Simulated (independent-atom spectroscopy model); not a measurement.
**X-ray reflectivity of In / Nb₂O₅ / Ga₂O₃ / Ru / SiO₂**

Model calculation of the specular X-ray reflectivity by Parratt recursion with Névot-Croce roughness and Henke factors; no beam divergence or background; θ is the grazing angle of incidence, not 2θ. Photon energy 10000 eV; layers from the top.

```
layer  density (g/cm³)  thickness (nm)  roughness of its top (nm)
   In             6.96            26.3                       0.81
Nb₂O₅             4.07            7.62                       0.51
Ga₂O₃             5.69            6.46                       0.29
   Ru            11.79            42.8                       0.28
 SiO₂              2.2       substrate                       0.29
```

```
θ (°)  log₁₀ R
 0.06    -0.01
 0.07    -0.02
 0.08    -0.02
 0.09    -0.02
  0.1    -0.02
 0.11    -0.03
 0.12    -0.03
 0.13    -0.03
 0.14    -0.04
 0.15    -0.04
 0.16    -0.04
 0.17    -0.05
 0.18    -0.05
 0.19    -0.06
  0.2    -0.06
 0.21    -0.07
 0.22    -0.08
 0.23    -0.09
 0.24    -0.10
 0.25    -0.12
 0.26    -0.15
 0.27    -0.22
 0.28    -0.20
 0.29    -0.28
  0.3    -0.50
 0.31    -1.48
 0.32    -0.86
 0.33    -0.45
 0.34    -0.48
 0.35    -0.86
 0.36    -1.46
 0.37    -0.73
 0.38    -0.75
 0.39    -0.95
  0.4    -1.82
 0.41    -3.28
 0.42    -1.57
 0.43    -1.05
 0.44    -1.16
 0.45    -1.41
```

The reflectivity stays below one half from 0.3° on. Away from its ends the grid shows 4 minima deeper than 0.02 in log₁₀ R, and log₁₀ R is -1.4 at 0.45°.
